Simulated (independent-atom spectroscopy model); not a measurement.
**Photoelectron survey of LuNiBC**

Material: LuNiBC, density 9.224 g/cm³ (from a DFT-relaxed cell). Simulated without chemical shifts from Dirac-Slater cross sections, dipole angular factors and TPP-2M paths; analyser transmission is flat. The TPP-2M gap parameter is set to 0, which shortens the paths if the solid is an insulator. Listed are full shells bound by more than 14 eV, with kinetic energy above 150 eV and area above 1 % of the strongest (a doublet is listed only if both partners pass the cuts on binding and kinetic energy, and then whole if its stronger partner passes 1 %); Auger lines and the 2s levels of N, O and F are left out, and shallow levels are bands in real solids.

Conditions: photon energy 1486.7 eV, 90° between source and analyser.

```
binding energy (eV)  assignment  relative intensity
               26.7    Lu 5p3/2                 8.7
               33.6    Lu 5p1/2                 4.1
               57.3       Lu 5s                 4.5
               66.2    Ni 3p3/2                18.7
               68.0    Ni 3p1/2                 9.7
              110.8       Ni 3s                12.2
              188.0        B 1s                 6.3
              196.3    Lu 4d5/2                97.6
              206.1    Lu 4d3/2                66.9
              284.2        C 1s                12.3
              359.2    Lu 4p3/2                52.4
              412.4    Lu 4p1/2                21.6
              506.8       Lu 4s                18.5
              852.7    Ni 2p3/2               100.0
              870.0    Ni 2p1/2                50.6
             1008.6       Ni 2s                33.4
```

Question: How do the shares of the listed intensity compare with the atomic fractions?

Answer: Lu: 53.0 % of the intensity, 25.0 % of the atoms; Ni: 43.4 % of the intensity, 25.0 % of the atoms; C: 2.4 % of the intensity, 25.0 % of the atoms; B: 1.2 % of the intensity, 25.0 % of the atoms. Subshell cross sections and mean free paths differ from peak to peak.
